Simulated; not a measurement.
Strain response of YAl₂Ge₂

These are results of DFT PBEsol, scalar-relativistic, plane waves, PAW, not measurements. Run with 420 eV cutoff, 12×12×6 k-mesh, Gaussian smearing of 0.10 eV, no spin polarisation.

Reference structure (relaxed):

```yaml
crystal:
  lattice:
    - [4.23607, 0.00000, 0.00000]
    - [-2.11804, 3.66855, 0.00000]
    - [0.00000, 0.00000, 6.54578]
  atoms:
    - { symbol: Y, position: [0.00000, 0.00000, 0.00000] }
    - { symbol: Al, position: [0.33333, 0.66667, 0.64611] }
    - { symbol: Al, position: [0.66667, 0.33333, 0.35389] }
    - { symbol: Ge, position: [0.33333, 0.66667, 0.25614] }
    - { symbol: Ge, position: [0.66667, 0.33333, 0.74386] }
```

Deformation: biaxial strain in the a-b plane, with the length and tilt of c and the atoms relaxed, all within the symmetry that the strain leaves. Energies are extrapolated to zero smearing.

```csv
strain (%),ΔE (meV/atom),a (Å),b (Å),c (Å)
-3.0,14.5,4.109,4.109,6.728
-2.0,6.1,4.151,4.151,6.665
-1.0,1.5,4.194,4.194,6.605
+0.0,0.0,4.236,4.236,6.546
+1.0,1.5,4.278,4.278,6.490
+2.0,5.9,4.321,4.321,6.436
+3.0,13.3,4.363,4.363,6.385
```

(1) What stiffness (1/V) d²E/dε² at zero strain does a cubic fit over all points give?

(2) How does the free axis c answer a small strain?

## Answers

(1) A cubic fit gives (1/V) d²E/dε² = 244 GPa at zero strain (twice the biaxial modulus).

(2) Between the innermost points its strain is -0.88 times the applied one.

Wall time of the runs with 5 atoms in the input, where recorded: PBEsol single point, 15 s; PBEsol cell relaxation (6 runs), 75 to 89 s each. They ran on one thread of Arm Neoverse V1. Launch command: `dft run input.yaml --threads 1 --pin off --max-ram 2560MiB --backend cpu --events-out ev --progress --plain --runs-dir out`. The times give a sense of scale, and aren't a controlled comparison. The hosts were shared, and the program was a development build.
